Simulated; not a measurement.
Relaxed-ion elastic tensor of MgCN$_{2}$ in space group R-3m (No. 166; Mg on 3a, C on 3b, N on 6c) in GPa (Voigt order), the unnamed program at the PBEsol level (PAW); density 2.46 g/cm³, 10.86 Å³ per atom.

```tsv
	1	2	3	4	5	6
1	147	45.1	60.1	-4.2	0.0	0.0
2	45.1	147	60.1	4.2	0.0	0.0
3	60.1	60.1	380	0.0	0.0	0.0
4	-4.2	4.2	0.0	3.1	0.0	0.0
5	0.0	0.0	0.0	0.0	3.1	-4.2
6	0.0	0.0	0.0	0.0	-4.2	51.1
```

### Question
Is the crystal mechanically stable?

### Answer
Yes: the smallest eigenvalue of C is 2.8 GPa.

### Question
Work out the Voigt and Reuss bounds. Is their mean of use?

### Answer
K_V = 112, K_R = 92.5; G_V = 45.4, G_R = 6.5 GPa. The bounds lie so far apart that a Hill average or a Debye temperature from it would say little.

The workflow started from a Materials Project entry (that database holds measured and hypothetical structures alike); the Crystallography Open Database copy checked does not list it. Its standing as an ambient phase is unchecked. Symmetry was held in the PBEsol relaxation; of distortions, only those at the zone centre were tested.

Potentials: the later of the program's two PAW sets.
